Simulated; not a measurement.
According to PBEsol in a plane-wave PAW code, ScBRh3 in the cubic perovskite structure (Pm-3m) relaxes to a = 4.070 Å. Sc has 12 nearest neighbours from 2.88 Å (cuboctahedral); B has 6 nearest neighbours from 2.04 Å (octahedral). Its formation energy from the elements is -0.76 eV/atom, with no fitted shifts.

Electronic character: metallic (no gap). Gap from PBEsol with spin–orbit coupling: none (metallic).

The bulk modulus is 2170 kbar. The relaxed-ion elastic constants in GPa are C11 = 431, C12 = 111, C44 = 83.9. The elastic constants imply a Debye temperature near 486 K. The highest mode at Γ lies at 597 cm^-1.

The workflow started from an entry of the Crystallography Open Database (COD). Its standing as an ambient phase is unchecked. The PBEsol relaxation kept the symmetry of its start; of distortions, only those at the zone centre were tested. The run is not spin-polarised. As this level gives no gap, shear constants depend on the k-mesh and smearing (Fermi–Dirac, 0.1 eV here). As this level gives no gap, phonon frequencies hold no LO–TO term and depend on the k-mesh and smearing (Fermi–Dirac, 0.1 eV here). The references are the lowest solids computed at this level, not always the standard phases. Scalar-relativistic: spin–orbit coupling is off unless named, which matters more the heavier the elements.

Potentials: the later of the program's two PAW sets.
